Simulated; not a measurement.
Tb:
```yaml
crystal:
  lattice:
    - [3.59252, 0.00000, 0.00000]
    - [-1.79626, 3.11121, 0.00000]
    - [0.00000, 0.00000, 5.77431]
  atoms:
    - { symbol: Tb, position: [0.33333, 0.66667, 0.75000], spin: 6.0 }
    - { symbol: Tb, position: [0.66667, 0.33333, 0.25000], spin: 6.0 }
```

Relaxed with PBE. Special points in fractions of this cell's reciprocal vectors: Γ (0.000, 0.000, 0.000); M (0.500, 0.000, 0.000); K (0.333, 0.333, 0.000); A (0.000, 0.000, 0.500); L (0.500, 0.000, 0.500); H (0.333, 0.333, 0.500).

Problem. List the band energies nearest the Fermi level at these points for the unnamed program at the PBE level (PAW).

Solution. In eV from the Fermi level; about four levels below and three above (degenerate sets whole), none deeper than 8.9 eV; points with the same levels are listed once.

| k | below | above |
|---|---|---|
| Γ ↑ | -3.79 -3.61 -3.50 -2.15 | 1.17 1.77 1.77 |
| M ↑ | -3.48 -1.84 -1.41 -1.05 | 0.19 1.39 1.48 |
| K ↑ | -0.91 -0.64 -0.64 -0.30 | 1.03 1.03 2.45 |
| A ↑ | -3.57 -3.57 -3.43 -3.43 | 0.89 0.89 1.70 1.70 1.70 1.70 |
| L ↑ | -1.91 -1.91 -0.07 -0.07 | 1.75 1.75 2.98 2.98 |
| H ↑ | -0.57 -0.57 -0.35 -0.35 | 0.56 0.56 2.84 2.84 |
| Γ ↓ | -0.19 -0.18 -0.11 -0.05 | 0.26 0.26 0.31 0.31 |
| M ↓ | -1.32 -0.99 -0.63 -0.08 | 0.01 0.04 0.07 |
| K ↓ | -0.02 -0.02 -0.02 -0.02 | 0.10 0.10 0.13 |
| A ↓ | -0.25 -0.25 -0.08 -0.08 | 0.28 0.28 0.28 0.28 |
| L ↓ | -1.46 -1.46 -0.12 -0.12 | 0.05 0.05 0.20 0.20 |
| H ↓ | -0.18 -0.18 -0.04 -0.04 | 0.10 0.10 0.53 0.53 |

Space group P6_3/mmc (hcp (Mg type)). The PBE relaxation kept the symmetry of its start. The final state is ferromagnetic, the only order run, not a proven ground state. Textbook magnetic order: helical, then ferromagnetic on cooling. Caveat: open 4f shells can settle in a state that is not the lowest. The program gave a warning on the electronic state, which may not be the lowest. No Hubbard U is applied. Spin–orbit coupling is left out wherever it is not named.

Potentials: the later of the program's two PAW sets.
